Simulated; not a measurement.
Input:

SrTe (rock salt, space group No. 225), a = b = c = 6.706 Å, α = β = γ = 90.00°; the cell used has 2 atoms.

This is the r²SCAN-relaxed structure.

All from r²SCAN in a plane-wave PAW code, unless another level is named. Estimate the Bader charges.

Sr +1.50, Te -1.50 e.

Space group Fm-3m (rock salt). The r²SCAN relaxation kept the symmetry of its start. Scalar-relativistic: spin–orbit coupling is off unless named, which matters more the heavier the elements.

Potentials: the later of the program's two PAW sets.
